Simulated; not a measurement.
## WC-type AcAs

Method: r²SCAN, scalar-relativistic; no spin polarisation; PAW, 600 eV, Γ-centred 10×10×8 mesh, 0.05 eV Gaussian smearing. The datasets are the program's generated set soft_2.

```cif
data_structure
_symmetry_space_group_name_H-M 'P-6m2'
_symmetry_Int_Tables_number 187
_cell_length_a 4.3841
_cell_length_b 4.3841
_cell_length_c 4.0195
_cell_angle_alpha 90.000
_cell_angle_beta 90.000
_cell_angle_gamma 120.000
_cell_volume 66.90
loop_
_atom_site_label
_atom_site_type_symbol
_atom_site_symmetry_multiplicity
_atom_site_Wyckoff_symbol
_atom_site_fract_x
_atom_site_fract_y
_atom_site_fract_z
_atom_site_occupancy
Ac1 Ac 1 a 0.00000 0.00000 0.00000 1
As1 As 1 f 0.66667 0.33333 0.50000 1
```

The start was a prototype's sites filled with these elements, not a measured cell.

The run used a cell of 2 atoms; the mesh refers to it.

```yaml
Volume: 33.45 Å³/atom
Band_gap: 0.02 eV (close to the smearing width) (band path included; the mesh alone gives 0.12 eV)
Smallest_direct_gap: 0.05 eV
Bader_charges: Ac 1.79; As -1.79 e
f_electrons_orthogonalised_atomic_orbitals: Ac 0.43
Bulk_modulus_Birch–Murnaghan: 57 GPa
Pressure_derivative_B0′: 3.9
```

Bader charges against formal ones: Ac +1.79 (+3), As −1.79 (−3). The cations give up 60 % of the formal charge; Bader charges stay under formal ones because the anions' density reaches into the cations' basins, the more so the higher the formal charge and the softer the anion.

Formal charges Ac³⁺, As³⁻ balance and leave closed shells on every ion, so a gap is expected, but the run's is only 0.02 eV, under the smearing width; semilocal functionals make gaps too small.

No spin–orbit coupling, a notable omission for heavy elements.

Wall-clock times with 2 atoms in the input, where recorded: r2SCAN fixed-volume relaxation (5 runs), 55 to 69 s each; r2SCAN single point, 68 s. They ran on 2 threads of Arm Neoverse V2. Launch command: `dft run input.yaml --threads 2 --pin off --max-ram 3072MiB --backend cpu --events-out ev --progress --plain --runs-dir out`. The times give a sense of scale, and aren't a controlled comparison. The hosts were shared with other jobs. The program was a development build.
